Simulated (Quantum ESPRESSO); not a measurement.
```
BaAlGeH
1.0
    4.33016     0.00000     0.00000
   -2.16508     3.75003     0.00000
    0.00000     0.00000     5.08098
H Al Ge Ba
1 1 1 1
Cartesian
  0.00000   0.00000   4.97508
  0.00000   0.00000   3.23408
  2.16508   1.25001   2.80675
  0.00000   2.50002   0.49758
```

Cell and atoms were relaxed with PBEsol from Materials Project entry mp-1207108, within its symmetry.

Q: What does PBE (stringent potentials; Quantum ESPRESSO, PseudoDojo norm-conserving, 124 Ry, scalar-relativistic) give for the electronic structure near the Fermi level?

A: The PBE gap is 0.73 eV; at least one edge lies off the plotted path, at a point of the SCF mesh. The smallest direct gap is 1.21 eV. Another conduction extremum on the path lies within 0.02 eV, too close to call. Spin-orbit splittings are left out.
